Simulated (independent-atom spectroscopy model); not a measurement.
# X-ray reflectivity of Ta / SrTiO₃

Model calculation of the specular X-ray reflectivity by Parratt recursion with Névot-Croce roughness and Henke factors; no beam divergence or background; θ is the grazing angle of incidence, not 2θ. Photon energy 8047.8 eV; layers from the top.

```
 layer  density (g/cm³)  thickness (nm)  roughness of its top (nm)
    Ta            15.31             5.7                       0.19
SrTiO₃             5.12       substrate                       0.98
```

(θ (°), log₁₀ R): (0.100, -0.02), (0.150, -0.02), (0.200, -0.03), (0.250, -0.05), (0.300, -0.07), (0.350, -0.15), (0.400, -0.24), (0.450, -0.35), (0.500, -0.48), (0.550, -0.65), (0.600, -0.84), (0.650, -1.07), (0.700, -1.33), (0.750, -1.62), (0.800, -1.94), (0.850, -2.24), (0.900, -2.45), (0.950, -2.52), (1.000, -2.52), (1.050, -2.50), (1.100, -2.51), (1.150, -2.54), (1.200, -2.60), (1.250, -2.68), (1.300, -2.77), (1.350, -2.88), (1.400, -2.99), (1.450, -3.09), (1.500, -3.19), (1.550, -3.28), (1.600, -3.34), (1.650, -3.40), (1.700, -3.44), (1.750, -3.49), (1.800, -3.53), (1.850, -3.57), (1.900, -3.62), (1.950, -3.67), (2.000, -3.73), (2.050, -3.78), (2.100, -3.83), (2.150, -3.89), (2.200, -3.94), (2.250, -3.99), (2.300, -4.03), (2.350, -4.08), (2.400, -4.12), (2.450, -4.17), (2.500, -4.21), (2.550, -4.25)

The reflectivity stays below one half from 0.45° on. Away from its ends the grid shows no minima deeper than 0.02 in log₁₀ R, and log₁₀ R is -4.3 at 2.55°.
